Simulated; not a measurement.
Here is the system:

MgI2:
```cif
data_I2Mg
_chemical_formula_sum 'Mg1 I2'
_space_group_name_H-M_alt 'P 1'
_space_group_IT_number 1
_cell_length_a 4.16499
_cell_length_b 4.16499
_cell_length_c 6.97065
_cell_angle_alpha 90.000
_cell_angle_beta 90.000
_cell_angle_gamma 120.000
loop_
_space_group_symop_operation_xyz
  'x, y, z'
loop_
_atom_site_label
_atom_site_type_symbol
_atom_site_fract_x
_atom_site_fract_y
_atom_site_fract_z
_atom_site_occupancy
Mg1 Mg 0.00000 0.00000 0.00000 1
I1 I 0.33333 0.66667 0.23906 1
I2 I 0.66667 0.33333 0.76094 1
```

This is the r²SCAN+D4-relaxed structure.

Q: All from DFT-r²SCAN+D4 with PAW potentials, unless another level is named. Give the Bader charges.

A: Mg +1.68, I -0.84 e.

Q: Next, the Born charges (a third of the trace)?

A: Mg +2.18, I -1.09 e.

Q: Give the electronic dielectric constant ε∞ (DFPT).

A: 4.05 (xx = yy), 3.57 (zz).

Q: And the static dielectric constant ε0 (ions relaxed, cell fixed)?

A: 8.49 (xx = yy), 4.32 (zz).

Space group P-3m1 (CdI2 type). The r²SCAN+D4 relaxation kept the symmetry of its start; phonons on a q-mesh show no instability. Spin–orbit coupling is left out wherever it is not named.

Potentials: the later of the program's two PAW sets.
